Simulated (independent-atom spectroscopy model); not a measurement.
# CeTiGe: electron backscattering and penetration

Material: CeTiGe, density 6.685 g/cm³ (from a DFT-relaxed cell). Monte Carlo simulation with 6000 electron tracks, free-atom Dirac elastic cross sections and the Joy-Luo stopping power; no straggling, secondaries or channelling.

Beam tilt 30° from the normal.

```
beam (keV)  backscatter coefficient  mean exit energy / beam energy  depth holding 99 % of tracks (nm)  median deposition depth (nm)  radius holding 90 % of exits (nm)
         2                     0.39                            0.70                                 42                            11                                 22
         3                     0.40                            0.72                                 75                            21                                 39
         7                     0.40                            0.73                                260                            74                                150
```

Run: 0.47 s of CPU time on 1 thread of Intel(R) Xeon(R) Processor @ 2.60GHz (shared host), peak memory 0.87 GiB.
